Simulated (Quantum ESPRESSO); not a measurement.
```cif
data_Ga6S6
_chemical_formula_sum 'S6 Ga6'
_space_group_name_H-M_alt 'R-3m :H'
_space_group_IT_number 166
_space_group_name_Hall '-R 3 2"'
_cell_length_a 3.60288
_cell_length_b 3.60288
_cell_length_c 23.06154
_cell_angle_alpha 90.000
_cell_angle_beta 90.000
_cell_angle_gamma 120.000
loop_
_atom_site_label
_atom_site_type_symbol
_atom_site_symmetry_multiplicity
_atom_site_Wyckoff_symbol
_atom_site_fract_x
_atom_site_fract_y
_atom_site_fract_z
_atom_site_occupancy
S1 S 6 c 0.00000 0.00000 0.23337 1
Ga1 Ga 6 c 0.00000 0.00000 0.05300 1
```
(The calculation used a cell of 4 atoms; values per cell refer to that cell.)

Cell and atoms were relaxed with PBE+D3(BJ) from Materials Project entry mp-9889, within its symmetry.

Problem. What does PBE (stringent potentials; Quantum ESPRESSO, PseudoDojo norm-conserving, 114 Ry, scalar-relativistic) give for the electronic structure near the Fermi level?

Solution. The PBE gap is direct, 1.48 eV at Z. Spin-orbit splittings are left out.

This is not the ordinary phase of the substance; no match was found in the copy of COD used, and its stability was not checked.
